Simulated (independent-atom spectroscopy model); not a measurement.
Simulated without chemical shifts from Dirac-Slater cross sections, dipole angular factors and TPP-2M paths; analyser transmission is flat. The TPP-2M gap parameter is set to 0, which shortens the paths if the solid is an insulator. Listed are full shells bound by more than 14 eV, with kinetic energy above 150 eV and area above 1 % of the strongest (a doublet is listed only if both partners pass the cuts on binding and kinetic energy, and then whole if its stronger partner passes 1 %); Auger lines and the 2s levels of N, O and F are left out, and shallow levels are bands in real solids. Conditions: photon energy 1486.7 eV, 60° between source and analyser; density 6.638 g/cm³.

**Question.** Every element of the compound shows at least one peak. Which elements are present, and in what ratio?

```
binding energy (eV)  relative intensity
               14.2                35.3
               15.9                27.8
               18.1                13.6
               20.7                 9.5
               29.9                 6.1
               38.0                 2.8
               64.2                 3.0
               83.3                11.2
              106.4                 4.4
              136.9               100.0
              141.7                78.4
              147.0                 4.5
              162.5                26.0
              163.6                13.3
              211.5                68.2
              220.0                46.8
              230.9                34.4
              380.7                34.7
              412.2                87.8
              434.3                58.3
              438.2                14.0
              538.0                11.5
              643.5                36.3
              761.9                10.8
              891.8                 9.1
```

In this model the signal per atom, relative to the largest, is 0.682 for the peak at 211.5, 1.00 for the peak at 136.9, 0.115 for the peak at 230.9.

**Answer.** HfPbS₃. Assignments: 14.2 Hf 4f7/2, 15.9 Hf 4f5/2, 18.1 Pb 5d5/2, 20.7 Pb 5d3/2, 29.9 Hf 5p3/2, 38.0 Hf 5p1/2, 64.2 Hf 5s, 83.3 Pb 5p3/2, 106.4 Pb 5p1/2, 136.9 Pb 4f7/2, 141.7 Pb 4f5/2, 147.0 Pb 5s, 162.5 S 2p3/2, 163.6 S 2p1/2, 211.5 Hf 4d5/2, 220.0 Hf 4d3/2, 230.9 S 2s, 380.7 Hf 4p3/2, 412.2 Pb 4d5/2, 434.3 Pb 4d3/2, 438.2 Hf 4p1/2, 538.0 Hf 4s, 643.5 Pb 4p3/2, 761.9 Pb 4p1/2, 891.8 Pb 4s. Intensity over signal per atom gives Hf 68.2/0.682 ≈ 100, Pb 100.0/1.00 ≈ 100, S 34.4/0.115 ≈ 300, in the ratio 1 : 1 : 3.
